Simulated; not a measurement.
A generated cell, not matched to a known phase here, of KLiZn3O4: Fmm2 (No. 42), oF36; a = 5.9803 Å, b = 12.0283 Å, c = 9.5635 Å, α = β = γ = 90.00°; K 4a (0.000, 0.000, 0.121); Li 4a (0.000, 0.000, 0.386); O 16e (0.249, 0.105, 0.336); Zn 8b (0.250, 0.250, 0.336); Zn 4a (0.000, 0.000, 0.817). Calculation: r2SCAN (plane waves to 500 eV, PAW, scalar-relativistic). Element references, the lowest calculated here: K (C2/m, a barely distorted form of the ambient bcc), Zn (P6₃/mmc), Li (Fm-3m, not the ambient form), O (C2/m, ferromagnetic, forced by one molecule a cell; α-O2 is antiferromagnetic); gases are represented by their molecular solids.

Task: What formation energy of this Fmm2 form of KLiZn3O4 from the elements does r2SCAN give?

Result: -1.28 eV/atom.

No anion corrections are applied. A negative formation energy from the elements doesn't show stability against other compounds, such as the oxides. The value is rounded to 0.01 eV/atom. Not shown to be the ambient phase of their composition (a lower form may be missing, and a cell relaxed within its start's symmetry can be a saddle point): KLiZn3O4 (Fmm2). The compounds carry no spin polarisation.
